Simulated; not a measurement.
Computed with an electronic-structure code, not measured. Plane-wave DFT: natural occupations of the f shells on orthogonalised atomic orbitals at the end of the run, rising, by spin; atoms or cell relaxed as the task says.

```
cell
1.0
     6.7022    0.0000    0.0000
     0.0000    6.7022    0.0000
     0.0000    0.0000    6.7022
Cu Eu Pd
12 3 3
Direct
  0.1920 0.9972 0.5857
  0.7905 0.7132 0.3851
  0.2433 0.8630 0.9299
  0.1214 0.2109 0.9627
  0.1312 0.6409 0.4648
  0.0480 0.2794 0.3367
  0.0459 0.9308 0.2456
  0.4775 0.1506 0.8483
  0.6924 0.0606 0.4432
  0.7630 0.2022 0.1055
  0.0125 0.5687 0.1139
  0.2040 0.5366 0.8047
  0.4578 0.5393 0.1591
  0.8211 0.3894 0.6994
  0.8256 0.8677 0.8170
  0.3974 0.0803 0.2090
  0.4869 0.7276 0.5978
  0.3669 0.3239 0.5329
```

Starting moments (μB): Eu number 1 7.33, Eu number 2 7.29, Eu number 3 7.32; others 0.

- cell charge: 0 e
- spin: collinear
- scf start: searched state
- lower state search: off
- functional: PBE
- wave cutoff: 420 eV
- k mesh: 2, 2, 2
- k shift: 0, 0, 0 mesh steps
- gaussian smearing: 0.05 eV
- task: single point

Results:

```csv
shell atom,shell element,shell spin,shell occupation 1 (e),shell occupation 2 (e),shell occupation 3 (e),shell occupation 4 (e),shell occupation 5 (e),shell occupation 6 (e),shell occupation 7 (e)
13,Eu,up,0.94,0.95,0.96,0.97,0.97,0.98,0.98
13,Eu,down,0,0,0.01,0.01,0.01,0.01,0.01
14,Eu,up,0.93,0.95,0.96,0.97,0.97,0.98,0.98
14,Eu,down,0,0,0,0,0.01,0.01,0.01
15,Eu,up,0.95,0.95,0.95,0.97,0.97,0.98,0.98
15,Eu,down,0,0,0.01,0.01,0.01,0.01,0.01
```

Caveats: 4f shell without a U, which puts 4f levels too near the Fermi level; occupations loosely converged; open f or d shells may hold a state above the lowest.

Wall time of the runs: PBE single point (18 atoms), 61 s; PBE cell relaxation (2 runs, 6 to 18 atoms), 2.6 min each. They ran on 8 threads of Arm Neoverse V1. Launch command: `dft run input.yaml --threads 8 --pin off --max-ram 14336MiB --backend cpu --events-out ev --progress --plain --runs-dir out`. Each time covers all that its run computed. The hosts were shared with other jobs. The program was a development build.
